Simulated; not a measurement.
Input:

Input:
```yaml
crystal:
  lattice:
    - [3.0554205928, 0.0, 0.0]
    - [-1.5277102964, 2.6460718526, 0.0]
    - [0.0, 0.0, 35.0]
  periodic: [true, true, false]
  atoms:
    - { symbol: O, position: [0.3333333333, 0.6666666667, 0.4357291646] }
    - { symbol: Ta, position: [0.6666666667, 0.3333333333, 0.4662180337] }
    - { symbol: N, position: [0.0, 0.0, 0.5] }
    - { symbol: Ta, position: [0.3333333333, 0.6666666667, 0.5337819663] }
    - { symbol: O, position: [0.6666666667, 0.3333333333, 0.5642708354] }
kpoints:
  mp_grid: { grid: [24, 24, 1] }
hamiltonian:
  xc: r2scan
  dispersion: d4
  pseudopotentials: { kind: paw }
scf:
  occupations: { method: gaussian, width: 0.05 }
relax:
  f_tol: 0.005
  max_steps: 150
output:
  eigenvalues: true
  stress: true
  write_potential: true
  volumetric_format: []
```

Output (shortened):

```
WARN output.stress: scf.convergence.dr2_threshold = 2.5e-8 eV (the default of a walk held to its f_tol) is looser than the 5e-10 eV advised for a printed …
Pseudopotential: O, paw, valence charge 6
Pseudopotential: Ta, paw, valence charge 13
Pseudopotential: N, paw, valence charge 5
Functional definition: r2SCAN
Crystal: 5 atoms, lattice volume = 282.970 Å³
Basis set: ecut = 500 eV, 7279 PW (Γ), exchange–correlation on 96×96×1024 points (64 copies of the dense FFT grid, shifted against one another)
Bands: 27, of which v1, the nominal top of the filled ones, is band 22 counted from 1 (21 counted from 0)
Symmetry: 12 space group operations
Space group: P-3m1 (ITA 164), of the structure as read, at distance tolerance 6.6e-5 Å
k-points: 61 of 576
SCF iter   1: F=—  HF=-21415.267896 eV  |F-HF|=—  |Δ(HF+E_count)|=         —  Δρ=4.39e-3  dr2=4.59e-2  dr2_τ=3.60e-1  ethr=1.77e-3  ⟨swp⟩=15.1  Hψ=14399  notcnv=0
preconditioner: auto → LDOS
SCF iter   2: F=—  HF=-21415.425572 eV  |F-HF|=—  |Δ(HF+E_count)|=   1.58e-1  Δρ=2.22e-3  dr2=1.29e-2  dr2_τ=1.43e-3  ethr=1.07e-4  ⟨swp⟩=4.3  Hψ=5142  notcnv=0  defer=51
SCF iter   3: F=—  HF=-21415.423666 eV  |F-HF|=—  |Δ(HF+E_count)|=   1.91e-3  Δρ=9.46e-4  dr2=2.44e-3  dr2_τ=2.10e-4  ethr=3.01e-5  ⟨swp⟩=3.8  Hψ=4288  notcnv=0  defer=51
SCF iter   4: F=—  HF=-21415.423096 eV  |F-HF|=—  |Δ(HF+E_count)|=   5.70e-4  Δρ=1.79e-4  dr2=1.58e-4  dr2_τ=1.32e-5  ethr=5.68e-6  ⟨swp⟩=3.5  Hψ=3589  notcnv=0  defer=51
SCF iter   5: F=—  HF=-21415.423094 eV  |F-HF|=—  |Δ(HF+E_count)|=   2.00e-6  Δρ=6.27e-5  dr2=7.21e-6  dr2_τ=1.58e-6  ethr=3.68e-7  ⟨swp⟩=3.6  Hψ=3784  notcnv=0  defer=51
SCF iter   6: F=—  HF=-21415.423094 eV  |F-HF|=—  |Δ(HF+E_count)|=   3.28e-7  Δρ=1.41e-5  dr2=7.17e-7  dr2_τ=3.52e-8  ethr=1.68e-8  ⟨swp⟩=3.8  Hψ=4049  notcnv=0  defer=51
SCF iter   7: F=-21415.423094 eV  HF=-21415.423094 eV  |F-HF|=9.52e-9  |Δ(HF+E_count)|=   2.41e-7  Δρ=5.11e-6  dr2=5.54e-8  dr2_τ=1.27e-8  ethr=1.45e-9  ⟨swp⟩=31.0  Hψ=23904  notcnv=0
SCF 1 converged in 7 iterations: F = -21415.423094 eV  dr2 = 5.54e-8
relax step   1: F+E_penalty+E_count = -21415.42309437 eV  Δ(F+E_penalty+E_count) = +0.000e0 eV  max|allowed force component| = 6.470e-1 eV/Å  Δτ_max = 0.0000 Å  (7 SCF iters, dr2 threshold 6.25e-7 eV, accepted)
Crystal: 5 atoms, lattice volume = 282.970 Å³
iter 1 solved again at ethr=1.78e-4 eV; its pass at ethr=3.10e-3 eV (dr2=7.67e-2 eV) is discarded
SCF iter   1: F=—  HF=-21415.500579 eV  |F-HF|=—  |Δ(HF+E_count)|=         —  Δρ=4.58e-3  dr2=7.76e-2  dr2_τ=6.66e-1  ethr=1.78e-4  ⟨swp⟩=3.7  Hψ=8262  notcnv=0  defer=51
preconditioner: auto → LDOS
SCF iter   2: F=—  HF=-21415.461967 eV  |F-HF|=—  |Δ(HF+E_count)|=   3.86e-2  Δρ=2.46e-3  dr2=7.00e-2  dr2_τ=1.79e-3  ethr=1.78e-4  ⟨swp⟩=4.9  Hψ=4650  notcnv=0  defer=51
SCF iter   3: F=—  HF=-21415.443075 eV  |F-HF|=—  |Δ(HF+E_count)|=   1.89e-2  Δρ=5.37e-4  dr2=4.43e-4  dr2_τ=7.62e-5  ethr=1.63e-4  ⟨swp⟩=3.5  Hψ=3879  notcnv=0  defer=50
SCF iter   4: F=—  HF=-21415.443720 eV  |F-HF|=—  |Δ(HF+E_count)|=   6.45e-4  Δρ=3.11e-4  dr2=1.91e-4  dr2_τ=4.10e-5  ethr=1.03e-6  ⟨swp⟩=4.8  Hψ=5061  notcnv=0  defer=50
SCF iter   5: F=-21415.443663 eV  HF=-21415.443667 eV  |F-HF|=4.76e-6  |Δ(HF+E_count)|=   5.25e-5  Δρ=7.45e-5  dr2=1.23e-5  dr2_τ=1.64e-6  ethr=6.08e-8  ⟨swp⟩=35.3  Hψ=30181  notcnv=0
SCF 2 converged in 5 iterations: F = -21415.443663 eV  dr2 = 1.23e-5
  Residual-converged pass: ⟨swp⟩=1.1  Hψ=1897  notcnv=0  max |occ|·‖R‖ = 7.0e-9 eV (tolerance 1.0e-8 eV)  dr2=1.23e-5  dr2_τ=1.64e-6  dr2_onsite=6.22e-7  max |Δocc| = 4.2e-11
relax step   2: F+E_penalty+E_count = -21415.44366254 eV  Δ(F+E_penalty+E_count) = -2.057e-2 eV  max|allowed force component| = 3.266e-1 eV/Å  Δτ_max = 0.0739 Å  (5 SCF iters, dr2 threshold 2.62e-5 eV, accepted)
Crystal: 5 atoms, lattice volume = 282.970 Å³
SCF iter   1: F=—  HF=-21415.425701 eV  |F-HF|=—  |Δ(HF+E_count)|=         —  Δρ=1.57e-3  dr2=5.91e-3  dr2_τ=9.62e-2  ethr=2.44e-4  ⟨swp⟩=3.9  Hψ=4351  notcnv=0  defer=51
preconditioner: auto → LDOS
SCF iter   2: F=—  HF=-21415.454937 eV  |F-HF|=—  |Δ(HF+E_count)|=   2.92e-2  Δρ=7.42e-4  dr2=3.78e-3  dr2_τ=1.27e-4  ethr=1.37e-5  ⟨swp⟩=4.6  Hψ=5880  notcnv=0  defer=51
SCF iter   3: F=—  HF=-21415.453860 eV  |F-HF|=—  |Δ(HF+E_count)|=   1.08e-3  Δρ=1.95e-4  dr2=7.78e-5  dr2_τ=1.06e-5  ethr=8.80e-6  ⟨swp⟩=3.9  Hψ=4031  notcnv=0  defer=51
SCF iter   4: F=-21415.453875 eV  HF=-21415.453876 eV  |F-HF|=8.34e-7  |Δ(HF+E_count)|=   1.54e-5  Δρ=4.05e-5  dr2=2.61e-6  dr2_τ=1.08e-6  ethr=1.55e-8  ⟨swp⟩=32.1  Hψ=29038  notcnv=0
SCF 3 converged in 4 iterations: F = -21415.453875 eV  dr2 = 2.61e-6
relax step   3: F+E_penalty+E_count = -21415.45387483 eV  Δ(F+E_penalty+E_count) = -1.021e-2 eV  max|allowed force component| = 3.515e-2 eV/Å  Δτ_max = 0.0251 Å  (4 SCF iters, dr2 threshold 6.67e-6 eV, accepted)
Crystal: 5 atoms, lattice volume = 282.970 Å³
SCF iter   1: F=—  HF=-21415.453875 eV  |F-HF|=—  |Δ(HF+E_count)|=         —  Δρ=5.82e-5  dr2=6.90e-6  dr2_τ=7.45e-5  ethr=6.97e-8  ⟨swp⟩=4.0  Hψ=5424  notcnv=0
preconditioner: auto → LDOS
SCF iter   2: F=—  HF=-21415.453907 eV  |F-HF|=—  |Δ(HF+E_count)|=   3.16e-5  Δρ=3.55e-5  dr2=4.43e-6  dr2_τ=4.68e-7  ethr=1.61e-8  ⟨swp⟩=4.1  Hψ=5151  notcnv=0
SCF iter   3: F=-21415.453906 eV  HF=-21415.453906 eV  |F-HF|=7.62e-8  |Δ(HF+E_count)|=   8.38e-7  Δρ=7.32e-6  dr2=5.89e-8  dr2_τ=1.66e-8  ethr=1.80e-10  ⟨swp⟩=23.3  Hψ=24261  notcnv=0
SCF 4 converged in 3 iterations: F = -21415.453906 eV  dr2 = 5.89e-8
relax step   4: F+E_penalty+E_count = -21415.45390609 eV  Δ(F+E_penalty+E_count) = -3.126e-5 eV  max|allowed force component| = 5.169e-3 eV/Å  Δτ_max = 0.0007 Å  (3 SCF iters, dr2 threshold 7.72e-8 eV, accepted)
Crystal: 5 atoms, lattice volume = 282.970 Å³
SCF iter   1: F=—  HF=-21415.453906 eV  |F-HF|=—  |Δ(HF+E_count)|=         —  Δρ=1.10e-5  dr2=2.81e-7  dr2_τ=2.06e-6  ethr=4.51e-9  ⟨swp⟩=3.7  Hψ=4481  notcnv=0
preconditioner: auto → LDOS
SCF iter   2: F=—  HF=-21415.453907 eV  |F-HF|=—  |Δ(HF+E_count)|=   1.12e-6  Δρ=4.57e-6  dr2=2.01e-7  dr2_τ=7.13e-9  ethr=6.54e-10  ⟨swp⟩=4.4  Hψ=5071  notcnv=0
SCF iter   3: F=-21415.453907 eV  HF=-21415.453907 eV  |F-HF|=1.90e-9  |Δ(HF+E_count)|=   2.75e-8  Δρ=1.67e-6  dr2=8.03e-9  dr2_τ=1.06e-9  ethr=5.81e-11  ⟨swp⟩=17.9  Hψ=20644  notcnv=0
SCF 5 converged in 3 iterations: F = -21415.453907 eV  dr2 = 8.03e-9
relax step   5: F+E_penalty+E_count = -21415.45390675 eV  Δ(F+E_penalty+E_count) = -6.566e-7 eV  max|allowed force component| = 1.290e-4 eV/Å  Δτ_max = 0.0001 Å  (3 SCF iters, accepted)
Crystal: 5 atoms, lattice volume = 282.970 Å³
iter 1 solved again at ethr=1.86e-11 eV; its pass at ethr=3.10e-3 eV (dr2=8.00e-9 eV) is discarded
SCF iter   1: F=—  HF=-21415.453907 eV  |F-HF|=—  |Δ(HF+E_count)|=         —  Δρ=1.67e-6  dr2=8.03e-9  dr2_τ=1.06e-9  ethr=1.86e-11  ⟨swp⟩=1.0  Hψ=10830  notcnv=0
preconditioner: auto → LDOS
SCF iter   2: F=-21415.453907 eV  HF=-21415.453907 eV  |F-HF|=7.49e-9  |Δ(HF+E_count)|=   6.46e-9  Δρ=1.21e-6  dr2=1.06e-8  dr2_τ=6.32e-10  ethr=1.86e-11  ⟨swp⟩=18.8  Hψ=19242  notcnv=0
SCF 6 converged in 2 iterations: F = -21415.453907 eV  dr2 = 1.06e-8
WARN: The output density's exchange-correlation potential varies sharply where the density is thin …
the relaxation is at rest under the 12 symmetry operations that the run kept from its start: a minimum is not shown …
SCF converged after 2 iterations
Stability not checked: this state was not tested for a lower state beside it, because too few of the mixer's solves of this state at the end of the SCF gave a …
Free energy (F): -21415.453907 eV
Harris-Foulkes:  -21415.453907 eV  (|F-HF|=7.49e-9)
Internal energy: -21415.452864 eV  (E = F + TS)
E sigma→0 (E₀):  -21415.453385 eV
Entropy (-TS):   -0.001043 eV (-0.209 meV/atom)
Fermi energy:    -5.327407 eV
--- Per-component energies (eV) ---
  E_band       = -1213.107518
  E_kinetic    = 1227.663984
  E_local      = -144725.685759  (includes V_loc(G=0)·N_el)
  E_nonlocal   = 169.858111
  E_hartree    = 71577.127513
  E_xc         = -618.561195
  E_vxc        = -744.488595  (∫ρ·V_xc dr)
  E_paw        = -17295.990388  (= ΣΔE_a)
  E_vpaw       = -335.831638  (= ΣTr[D̂ρ^β])
  E_aug_tail   = 0.002379  (compensation charges beyond the density's cutoff)
  E_vtau       = 41.133747  (kinetic-family band-sum trace: ∫τ·v_τ [+ j·A + Jᵃ·Aᵃ] dr)
  E_ewald      = 68252.056427
  E_disp       = -0.317928  (pairwise vdW)
  E_core_change = -1.606007  (= ΣΔE_core)
  E_smearing   = -0.001043  (= −TS)
  E_closure    = 0.000000  (closes the sum)
  Σ components = -21415.453907   (vs F -21415.453907, Δ=0.00e0)
  [band-id]    e_kinetic+e_local+e_nonlocal+2·e_hartree+e_vxc+e_vpaw+e_augmentation_tail+e_vtau = -1213.092744   (vs E_band -1213.107518, Δ=1.48e-2)
--- Forces (eV/Å), atoms counted from 1 ---
  atom   1  O      0.00000000     0.00000000     0.00011128
  atom   2  Ta     0.00000000     0.00000000    -0.00021548
  atom   3  N      0.00000000     0.00000000     0.00000000
  atom   4  Ta     0.00000000     0.00000000     0.00021548
  atom   5  O      0.00000000     0.00000000    -0.00011128
  max |Σ_I F_I| component: 9.25e-18 eV/Å
--- 2D stress c σ (N/m, compression-positive) ---
        8.148849       0.000000       0.000000
        0.000000       8.148849       0.000000
        0.000000       0.000000       0.000000
  P = ½ c Tr σ = 8.1488 N/m
--- Band table (eV; the first three rows and the last of 61) ---
  k-point 0: bands = ["-76.8992", "-76.8446", "-43.2491", "-42.5887", "-42.5407", "-42.5407", "-42.4724", "-42.4724", "-27.1727", "-26.6942", "-23.8229", "-15.1237", "-13.6425", "-13.6425", "-11.8246", "-11.6104", "-11.6104", "-9.9021", "-9.6155", "-9.6155", …
  k-point 1: bands = ["-76.8981", "-76.8439", "-43.2442", "-42.6058", "-42.5453", "-42.5384", "-42.4867", "-42.4739", "-27.1462", "-26.6847", "-23.8390", "-15.0977", "-13.6501", "-13.6220", "-11.7798", "-11.6880", "-11.5984", "-9.8401", "-9.7576", "-9.6808", …
  k-point 2: bands = ["-76.8949", "-76.8419", "-43.2301", "-42.6524", "-42.5584", "-42.5401", "-42.5231", "-42.4787", "-27.0701", "-26.6574", "-23.8836", "-15.0223", "-13.6687", "-13.5635", "-11.8855", "-11.6361", "-11.5655", "-10.1602", "-9.8484", "-9.6817", …
  k-point 60: bands = ["-76.8133", "-76.8133", "-43.2006", "-43.1790", "-43.1790", "-42.9277", "-42.6282", "-42.6282", "-26.2371", "-26.2371", "-23.7750", "-14.2298", "-14.2298", "-12.9448", "-12.5844", "-12.4476", "-11.0270", "-11.0270", "-10.7559", …
--- Relaxed structure (5 steps of the walk, 5 accepted, 0 SCFs on fresh bases) ---
  F+E_penalty+E_count = -21415.45390675 eV   max|allowed force component| = 1.290e-4 eV/Å
  cell:  # Å, volume = 282.9702 Å³
    - [3.055420592793702, 0.0, 0.0]
    - [-1.527710296396851, 2.6460718526054543, 0.0]
    - [0.0, 0.0, 35.0]
  atoms:
    - { symbol: O, position: [0.3333333333333333, 0.6666666666666666, 0.4343329969749852] }
    - { symbol: Ta, position: [0.6666666666666666, 0.3333333333333333, 0.4656932472467232] }
    - { symbol: N, position: [0.0, 0.0, 0.5] }
    - { symbol: Ta, position: [0.3333333333333333, 0.6666666666666666, 0.5343067527532767] }
    - { symbol: O, position: [0.6666666666666666, 0.3333333333333333, 0.5656670030250149] }
```

Cost: around 8 core-minutes (rough) on shared cores.

This run is a variant of the relaxed cell: strain -2 % along x, -2 % along y, atoms relaxed.

The layer was typed in or built on a layer type; whether it exists free-standing was not checked. The strained cell keeps its size and symmetry.

Potentials: the later of the program's two PAW sets.

The program is a plane-wave DFT code.
